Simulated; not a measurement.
The energy that a pulse needs to warm a small volume, and the thermal time constant, scale with heat capacity per volume.

The yardstick is AlN. A cube of 50 nm edge is warmed by 100 K from 300 K, with the heat capacity held at its 300 K value. All rows have a gap.

Where the numbers come from: C_V, highest phonon, zero-point energy, vibrational entropy: LDA, harmonic phonons over the whole zone; volume per atom: LDA, relaxed cell.

Runs started from generated or typed cells of the structure named: ZnSiP2; BAs; GaP; BP; AlP; AlAs; AlN. Run without spin polarisation: FeS2. Spin–orbit coupling is left out unless named.

| crystal | C_V at 300 K (J/(K·mol of atoms)) | V (Å³/atom) | highest phonon (cm⁻¹) | zero-point energy (meV/atom) | vibrational entropy at 300 K (J/(K·mol of atoms)) |
|---|---|---|---|---|---|
| ZnSiP2 (chalcopyrite) | 20.8 | 18.27 | 508 | 54 | 23.1 |
| BAs (zinc blende) | 17.0 | 13.25 | 740 | 82 | 15.6 |
| FeS2 (Pa-3) | 19.9 | 12.30 | 485 | 64 | 16.4 |
| GaP (zinc blende) | 21.7 | 19.59 | 396 | 47 | 26.0 |
| BP (zinc blende) | 14.5 | 11.32 | 828 | 103 | 9.9 |
| RuS2 (Pa-3) | 20.4 | 14.24 | 455 | 59 | 18.4 |
| AlP (zinc blende) | 20.5 | 20.05 | 494 | 56 | 21.2 |
| AlAs (zinc blende) | 22.0 | 22.30 | 395 | 44 | 27.5 |
| AlN (wurtzite), reference | 15.0 | 10.21 | 916 | 98 | 10.2 |

The figures follow from the printed values by these rules: share of the Dulong–Petit value = C_V/24.94; C per volume = C_V/(0.6022 V); energy = C per volume × edge³ × ΔT, with 1 nm³ = 10⁻²¹ cm³.

**Question.** From the table, find share of 3R, heat capacity per volume and energy for RuS2.

**Answer.** 
share of 3R: 100 × 20.4/24.94 = 82 %; heat capacity per volume: 20.4/(0.6022 × 14.24) = 2.379 J/(K·cm³); energy: 2.379 × 50³ × 100 × 10⁻⁶ = 30 fJ.

**Question.** Which order results for heat capacity per volume (lowest first)?

**Answer.** The same steps for every row:

| crystal | share of 3R (%) | C per volume (J/(K·cm³)) | energy (fJ) |
|---|---|---|---|
| ZnSiP2 (chalcopyrite) | 83 | 1.891 | 24 |
| BAs (zinc blende) | 68 | 2.131 | 27 |
| FeS2 (Pa-3) | 80 | 2.687 | 34 |
| GaP (zinc blende) | 87 | 1.839 | 23 |
| BP (zinc blende) | 58 | 2.127 | 27 |
| RuS2 (Pa-3) | 82 | 2.379 | 30 |
| AlP (zinc blende) | 82 | 1.698 | 21 |
| AlAs (zinc blende) | 88 | 1.638 | 20 |
| AlN (wurtzite), reference | 60 | 2.440 | 31 |

Ranking by heat capacity per volume, lowest first: AlAs (1.638 ± 0.088) ≈ AlP (1.698 ± 0.091), GaP (1.839 ± 0.099) ≈ ZnSiP2 (1.891 ± 0.10), BP (2.127 ± 0.11) ≈ BAs (2.131 ± 0.11), RuS2 (2.379 ± 0.13) ≈ AlN (2.440 ± 0.13), FeS2 (2.687 ± 0.14). The ± follows from allowances picked for this note (C_V 2 %, volume per atom 4 %, 3 % for the model), carried to first order and added in quadrature; ≈ joins neighbours closer than their two ± added in quadrature. At the edge of that rule, so that a last digit could turn the call: GaP and AlP. 6 of the 8 others clearly beat the reference on this figure.

**Question.** How does share of 3R go with zero-point energy in this set, and what is the usual reason?

**Answer.** Share of 3R falls with zero-point energy in these rows (rank correlation −1.00 over 9 rows). The usual reason: stiff, high-frequency modes are frozen out at room temperature.

Constant-volume harmonic values; C_P is higher, by little in stiff crystals and by several percent in soft ones. Where several phases of a formula are at hand, those over 0.1 eV/atom above the lowest were not drawn (by r²SCAN where it compared them, else by the largest value; a layered or molecular lowest phase counts only with a dispersion term); other phases could lie lower still. Rows were sampled with a lean to familiar crystals, related or not, whatever their agreement with measurement; tables with many equal figures were not kept. Limits of the draw: crystals with a gap; no unfamiliar magnets, and cubic perovskites only if shown or known to be stable. As a rule kept out of such tables: 4f compounds, open-shell compounds run without a Hubbard term, cells found unstable in the tests at hand, cells close to a higher symmetry, and runs set to a pressure or over 12 % in volume from the crystal's fullest run.
